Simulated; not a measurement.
An input:

Input:
```yaml
crystal:
  lattice:
    - [3.0532246328, 0.0, 0.0]
    - [0.0, 3.0532246328, 0.0]
    - [0.0, 0.0, 9.1415480665]
  atoms:
    - { symbol: Hf, position: [0.0, 0.5, 0.881111109] }
    - { symbol: Hf, position: [0.5, 0.0, 0.118888891] }
    - { symbol: Cd, position: [0.0, 0.5, 0.3780186214] }
    - { symbol: Cd, position: [0.5, 0.0, 0.6219813786] }
kpoints:
  mp_grid: { grid: [13, 13, 5] }
  band_path:
    path:
      - [[0.0, 0.0, 0.0], [0.0, 0.5, 0.0], [0.5, 0.5, 0.0], [0.0, 0.0, 0.0], [0.0, 0.0, 0.5], [0.0, 0.5, 0.5], [0.5, 0.5, 0.5], [0.0, 0.0, 0.5]]  # Γ-X-M-Γ-Z-R-A-Z
      - [[0.0, 0.5, 0.0], [0.0, 0.5, 0.5]]  # X-R
      - [[0.5, 0.5, 0.0], [0.5, 0.5, 0.5]]  # M-A
    npoints: 12
hamiltonian:
  xc: r2scan
  pseudopotentials: { kind: paw }
scf:
  n_extra_bands: 8
  convergence: { dr2_threshold: 0.0000000001 }
  occupations: { method: gaussian, width: 0.1 }
checkpoint: { write: metal.run }
output:
  forces: true
  stress: true
  eigenvalues: true
  cutoff_correction: 700 eV
  dos:
    e_range: [-15.0, 12.0]
    de: 0.05
    nscf_kmesh: { grid: [20, 20, 7] }
    projected: { site_lists: { cell: [Cd, Hf] } }
```

### Question
How many symmetry operations and irreducible k-points will the run report?

### Answer
16 operations, 84 of 845 k-points.

### Question
With a cutoff of 500 eV, how many plane waves at Γ?

### Answer
2185.

It took roughly 80 core-seconds on shared server cores.

Space group P4/nmm. The first step of the workflow began from a Materials Project structure, measured or hypothetical; the Crystallography Open Database copy checked does not list it. With Hf and Cd taken as one species the cell is a slightly distorted face-centred cubic (Fm-3m) arrangement, so it may be an ordered model of a mixed-site phase. Its standing as an ambient phase is unchecked. The cell was relaxed with r²SCAN under the symmetry of its start; its stability against distortions is not shown here. The run is not spin-polarised. Spin–orbit coupling is left out wherever it is not named.

Potentials: the later of the program's two PAW sets.

The program is a plane-wave DFT code.
